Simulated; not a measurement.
Calculated with an electronic-structure code: Gd2AlNi2, relaxation

Launch command:

```bash
dft run input.yaml --threads 2 --pin off --max-ram 4096MiB --backend cpu --events-out ev --progress --plain --runs-dir out
```

input.yaml:

```yaml
crystal:
  lattice:
    - [-1.941681, 2.76583, 4.421139]
    - [4.040392, 0.020784, 0.062053]
    - [1.969571, 2.773193, -4.412486]
  atoms:
    - { symbol: Ni, position: [0.718387, 0.523694, 0.713327], spin: 2.0 }
    - { symbol: Ni, position: [0.278063, 0.501655, 0.276423], spin: -2.0 }
    - { symbol: Al, position: [0.000394, 0.994381, 0.011744] }
    - { symbol: Gd, position: [0.299454, 0.792332, 0.700205], spin: 7.0 }
    - { symbol: Gd, position: [0.716467, 0.221148, 0.296567], spin: -7.0 }
kpoints:
  mp_grid: { grid: [4, 5, 4], shift: [0.0, 0.0, 0.0] }
magnetization:
  spin_polarized: true
scf:
  occupations: { method: fermi_dirac, width: 0.05 }
  lower_state_search: "off"
hamiltonian:
  pseudopotentials: { kind: paw }
  xc: pbe
basis:
  ecutwfc: 420
  fft_grid_basis: typed
relax:
  max_steps: 60
  cell: { p_target: 20.0 }
  f_tol: 0.03
output:
  forces: true
  stress: true
  eigenvalues: true
  populations: true
  elf: true
  write_potential: true
  volumetric_format: npy
  dos:
    e_range: [-12, 8]
    de: 0.05
    projected: { site_lists: { Al: [Al], Gd: [Gd], Ni: [Ni] } }
  write_density: true
  bader: false
checkpoint:
  read: saved_state
```

Origin of the cell: a cell with some sites substituted, so it need not be a known compound.

The saved state is a converged single point of the same cell, with its larger moments on Gd4 up, Gd5 down.

Steps («new basis» is an SCF on plane waves selected anew at the same cell):

```csv
step,ΔH (meV/atom),max force component (eV/Å),P (GPa),volume (Å³),SCF iterations,step was
1,0.0,0.468,-1.96,99.52,15,accepted
2,-253.2,0.523,9.58,88.18,14,accepted
3,-324.0,0.091,21.15,80.91,12,accepted
4,-326.5,0.215,20.55,81.14,9,accepted
5,-328.1,0.058,19.92,81.41,9,accepted
6,-328.5,0.016,20.04,81.28,10,accepted
7,-328.5,0.005,20.00,81.29,7,accepted
8,-328.5,0.002,20.00,81.29,7,accepted
9,-327.7,0.002,19.99,81.29,13,new basis
```

Step 1, with forces in eV/Å:

```xyz
5
Lattice="-1.942 2.766 4.421 4.040 0.021 0.062 1.970 2.773 -4.412" Properties=species:S:1:pos:R:3:forces:R:3 pbc="T T T" step=1
Ni    2.126    3.976    0.061   -0.279    0.468    0.003
Ni    2.031    1.546    0.041   -0.041   -0.280    0.039
Al    4.040    0.054    0.012    0.185   -0.169    0.346
Gd    3.999    2.787   -1.717    0.248    0.134    0.022
Gd    0.086    2.809    1.873   -0.113   -0.152   -0.409
```

Step 2, with forces in eV/Å:

```xyz
5
Lattice="-1.888 2.664 4.206 3.911 0.020 0.052 1.914 2.670 -4.197" Properties=species:S:1:pos:R:3:forces:R:3 pbc="T T T" step=2
Ni    2.037    3.856    0.056   -0.280    0.523   -0.008
Ni    1.966    1.476    0.039    0.016   -0.335    0.051
Al    3.922    0.039    0.026    0.143   -0.134    0.275
Gd    3.894    2.693   -1.641    0.196    0.047   -0.178
Gd    0.069    2.693    1.755   -0.076   -0.100   -0.140
```

Step 3, with forces in eV/Å:

```xyz
5
Lattice="-1.943 2.535 4.039 3.940 0.010 0.017 1.958 2.541 -4.037" Properties=species:S:1:pos:R:3:forces:R:3 pbc="T T T" step=3
Ni    2.002    3.746    0.022    0.026   -0.089    0.001
Ni    1.994    1.351    0.022   -0.022    0.091   -0.007
Al    3.960    0.016    0.028   -0.002   -0.001    0.008
Gd    3.964    2.552   -1.617   -0.031    0.007    0.086
Gd    0.032    2.545    1.661    0.029   -0.009   -0.089
```

Step 4, with forces in eV/Å:

```xyz
5
Lattice="-1.998 2.535 4.007 3.995 0.005 -0.006 2.006 2.538 -4.006" Properties=species:S:1:pos:R:3:forces:R:3 pbc="T T T" step=4
Ni    2.023    3.750    0.009    0.016   -0.044    0.005
Ni    2.021    1.339    0.008   -0.018    0.042   -0.005
Al    4.015    0.010    0.008    0.003   -0.002   -0.016
Gd    4.010    2.549   -1.596    0.119   -0.031   -0.198
Gd    0.034    2.540    1.613   -0.121    0.035    0.215
```

Step 5, with forces in eV/Å:

```xyz
5
Lattice="-2.006 2.540 4.002 4.007 0.000 -0.005 2.008 2.540 -4.002" Properties=species:S:1:pos:R:3:forces:R:3 pbc="T T T" step=5
Ni    2.026    3.743    0.009   -0.001    0.020    0.000
Ni    2.025    1.348    0.009   -0.002   -0.019    0.001
Al    4.028    0.006    0.006    0.002   -0.001    0.000
Gd    4.030    2.546   -1.610    0.020    0.000   -0.058
Gd    0.021    2.546    1.629   -0.019    0.000    0.057
```

Step 6, with forces in eV/Å:

```xyz
5
Lattice="-2.017 2.548 3.972 4.020 -0.001 -0.010 2.018 2.548 -3.972" Properties=species:S:1:pos:R:3:forces:R:3 pbc="T T T" step=6
Ni    2.031    3.755    0.007    0.001   -0.016    0.000
Ni    2.031    1.352    0.007    0.000    0.015    0.000
Al    4.041    0.005    0.002    0.000    0.001    0.000
Gd    4.047    2.553   -1.607   -0.005    0.001    0.004
Gd    0.016    2.554    1.620    0.004    0.000   -0.004
```

Step 9, with forces in eV/Å:

```xyz
5
Lattice="-2.020 2.548 3.967 4.027 -0.001 -0.009 2.021 2.547 -3.967" Properties=species:S:1:pos:R:3:forces:R:3 pbc="T T T" step=9
Ni    2.035    3.753    0.007    0.000    0.002    0.000
Ni    2.035    1.353    0.007    0.000   -0.002    0.000
Al    4.048    0.005    0.002    0.000    0.000    0.000
Gd    4.053    2.553   -1.605    0.000    0.000   -0.001
Gd    0.016    2.553    1.618    0.000    0.000    0.001
```

* Enthalpy lowered by: 327.7 meV/atom
* Volume change: -18.32 %
* Final pressure: 19.99 GPa
* Relaxation steps listed: 9
* Site moments at the end (small spheres, which read low): Gd4 +6.9, Gd5 -6.9 μB
* Total moment: 0.00 μB

Caveats: f shells without a U or exact exchange are poorly placed; no spin-orbit coupling, though heavy elements are present; the k mesh is coarse if the cell is a metal; the magnetic state was chosen at the start cell and may not be the lowest after relaxing.

The run took 2.9 min on 2 threads of Intel(R) Xeon(R) 6975P-C (Granite Rapids), on a shared host, peak memory 0.69 GiB, from a saved density.
